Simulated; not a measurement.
Space group P6₄22 (No. 181); a = b = 3.137 Å, c = 7.396 Å, α = β = 90.00°, γ = 120.00°

```
atom  site  symmetry       x       y       z
----  ----  --------  ------  ------  ------
Ga      3d       222  0.5000  0.0000  0.5000
N       3c       222  0.5000  0.0000  0.0000
```

Describe the stacking of atomic layers parallel to (100) and the surface mesh of an ideal cut.

Surface mesh 3.137 Å × 7.396 Å, angle 90.0°, area 23.20 Å². The stacking repeats (up to a lateral shift) every 2.716 Å. Layers (atoms within 0.1 Å grouped), per mesh:

```json
[
 {"layer": "1", "height (Å)": "0.00", "atoms": "Ga N", "formal charge": "0", "gap to next (Å)": "1.36"},
 {"layer": "2", "height (Å)": "1.36", "atoms": "Ga2 N2", "formal charge": "0", "gap to next (Å)": "1.36"}
]
```

With formal charges Ga +3, N -3: every layer is neutral, Tasker type I (non-polar).

Relaxed structure: PBE+D3(BJ), not spin-polarised. These elements were put into this structure type; it need not be a real phase. (spglib and pymatgen; tolerance 0.01 Å.)
